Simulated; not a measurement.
Starting cell, In₂Se₃ (space group P-3m1):

```xyz
5
Lattice="3.4253 -1.9777 0.0000 3.4253 1.9777 0.0000 -0.0024 0.0000 9.5416" Properties=species:S:1:pos:R:3 pbc="T T T"
In     4.5651     0.0000     7.6830
In     2.2831     0.0000     1.8586
Se     0.0000     0.0000     0.0000
Se     4.5670     0.0000     3.1879
Se     2.2813     0.0000     6.3538
```

In this cell atom 3 (Se, nearest neighbour In at 2.944 Å; its periodic images, 4.0 Å or more away, move with it) is moved by s along Cartesian z, unit vector (0.000, 0.000, 1.000); all other atoms and the cell stay fixed.

All values below come from r2SCAN+rVV10 (plane waves to 500 eV, PAW, scalar-relativistic). k mesh 8×8×3 (Γ-centred), Fermi-Dirac smearing 0.05 eV. Energies are smeared free energies. As the smearing reaches across the gap at some points, energies and forces of such displacements shift with the k mesh and the smearing. In2Se3 was relaxed with its symmetry unable to fall. The relaxation of In2Se3 began in P-1 and ended in this group. This structure of In2Se3 comes from the Materials Project and wasn't matched to a measured cell, so whether it has been observed is unchecked; the measured ambient cells at hand have space group No. 160. The zero of ΔE is the undisplaced structure.

Q: Estimate the ΔE (meV/cell) for s (Å) = -0.352, -0.176, 0.176, 0.528, 0.704, 0.880.

A: 
```tsv
s (Å)	ΔE (meV/cell)
-0.352	380
-0.176	95
0.176	95
0.528	850
0.704	1501
0.880	2317
```

(For displaced atoms, the force is minus the slope of the energy, and its curvature is a force constant, which sets phonon frequencies.)
